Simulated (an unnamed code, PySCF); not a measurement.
**H2Ga (SMILES [GaH2], multiplicity 2): values from several kinds of calculation**

**Molecular properties.** Dipole moment: 0.32 D (B3LYP/def2-TZVPD, PySCF) [1]. Dipole moment: 0.30 D (CAM-B3LYP/def2-TZVPD, PySCF) [1]. Dipole moment: 0.23 D (PBE/def2-TZVPD, PySCF) [1]. Dipole moment: 0.21 D (ωB97X/def2-TZVPD, PySCF) [1]. Mean static polarisability: 40.7 bohr³ (B3LYP/def2-TZVPD, PySCF) [1]. Mean static polarisability: 40.0 bohr³ (CAM-B3LYP/def2-TZVPD, PySCF) [1]. Mean static polarisability: 41.8 bohr³ (PBE/def2-TZVPD, PySCF) [1]. Mean static polarisability: 40.3 bohr³ (ωB97X/def2-TZVPD, PySCF) [1]. Atomisation energy De: 113.1 kcal/mol (CCSD(T)/CBS(cc-pVQZ,cc-pV5Z), the unnamed code) [2]. Vertical ionisation energy (to the singlet): 7.83 eV (CCSD(T)/CBS(aug-cc-pVTZ,aug-cc-pVQZ), the unnamed code) [2].

[1] gas phase, geometry B3LYP-D3(BJ)/def2-TZVPD. [2] geometry B3LYP-D3(BJ)/def2-TZVP (unnamed code). Frozen core, no spin-orbit coupling.

Levels differ between rows, so values are not all on one footing.
